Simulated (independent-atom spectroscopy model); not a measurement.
# Ion backscattering of NbCrP

Material: NbCrP, density 7.079 g/cm³ (from a DFT-relaxed cell). Calculated for a thin film: kinematic factor at the mean atomic weight, Rutherford cross section in the laboratory frame with L'Ecuyer screening, area = atoms × cross section. Energy loss, isotope splitting and nuclear resonances are left out, resolution is ideal, and atoms about as light as the ion give no peak.

Input settings:

```yaml
task: "rbs"
elements: ["Nb", "Cr", "P"]
counts: [1, 1, 1]
density: 7.079   # g/cm^3
ion: "H"
ion_energy: 0.2   # MeV
scattering_angle: 170   # deg
```

Conditions: 0.2 MeV ¹H ions, scattering angle 170°.

```tsv
energy (keV)	assignment	relative intensity	kinematic factor	cross section (b/sr)
175.8	P	13.7	0.8789	7.32
185.2	Cr	34.9	0.9260	18.6
191.6	Nb	100.0	0.9579	53.3
```

Q: How do the shares of the listed intensity compare with the atomic fractions?

A: Nb: 67.3 % of the intensity, 33.3 % of the atoms; Cr: 23.5 % of the intensity, 33.3 % of the atoms; P: 9.2 % of the intensity, 33.3 % of the atoms. The Rutherford cross section grows roughly as Z².
